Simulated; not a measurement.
# How far is this SnBi2O2 from the hull?

Level of theory: DFT PBE, scalar-relativistic, plane waves, PAW. All cells share a 420 eV cutoff and Γ-centred k meshes spaced about 0.3 Å⁻¹ or finer (0.25 for metals, 2π included). No spin polarisation.

Formation energies are uncorrected and refer to the elements' standard structures at the same level (O₂ as a molecule). The references include grey tin.

Temperature and zero-point effects are left out. No dispersion correction is applied, so the spacing and binding between layers, chains or molecules are poorly described (SnBi2O2 P-3m1). These runs have no spin–orbit coupling, which can matter for Bi.

The competitors are the elements and 15 reference phases of this chemical system (from databases or known types, among them Bi13O20, Bi2O3, Bi2O5, Bi3O2, Bi4O7, BiO2, Sn2O, Sn3Bi), relaxed at the same level; other known phases may be missing.

The candidate was reached from: a cell proposed by chemical analogy.

```yaml
crystal:
  lattice:
    - [3.35252, 0.00000, 0.00000]
    - [-1.67626, 2.90337, 0.00000]
    - [0.00000, 0.00000, 11.36546]
  atoms:
    - { symbol: Sn, position: [0.00000, 0.00000, 0.00000] }
    - { symbol: Bi, position: [0.33333, 0.66667, 0.37642] }
    - { symbol: Bi, position: [0.66667, 0.33333, 0.62358] }
    - { symbol: O, position: [0.66667, 0.33333, 0.08675] }
    - { symbol: O, position: [0.33333, 0.66667, 0.91325] }
```

Q: Into what would it decompose?

A: Its formation energy is -0.757 eV/atom. The lowest competing mixture at this composition is this:

```json
{"phase": "Bi", "space group": "-", "source": "element", "share of atoms": "0.4000", "ΔE_f (eV/atom)": "-0.0015"}
{"phase": "SnO2", "space group": "P4_2/mnm (No. 136)", "source": "Materials Project", "share of atoms": "0.6000", "ΔE_f (eV/atom)": "-1.612"}
```

The lowest database cell of Bi (-0.0015) lies slightly below the reference, hence the non-zero entry.

The mixture lies at -0.968 eV/atom, and the candidate lies 0.21 eV/atom above it. The candidate matches no cell in the subsets of the Crystallography Open Database and the Materials Project at hand. A phase this far over the hull is unlikely to be made.
